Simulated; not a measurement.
CaSe, square layer, relaxed and computed with two functionals (plane waves, PAW).

```csv
functional,a (Å),thickness (Å),gap (eV),IP (eV)
PBE,[?],[?],[?],[?]
r²SCAN+D4,4.098,3.13,2.84,5.11
```

Task: Complete the blanks.

Result: 
- PBE, a (Å): 4.120
- PBE, thickness (Å): 3.17
- PBE, gap (eV): 2.40
- PBE, IP (eV): 4.93

All cells were relaxed under the symmetry of their starts (and spin orders); stability against distortions was not tested throughout. Spin–orbit coupling is left out wherever it is not named. Constructed layers (a layer type filled with these elements): CaSe, square layer; CaSe, square layer.

Potentials: the later of the program's two PAW sets.

The program is a plane-wave DFT code.
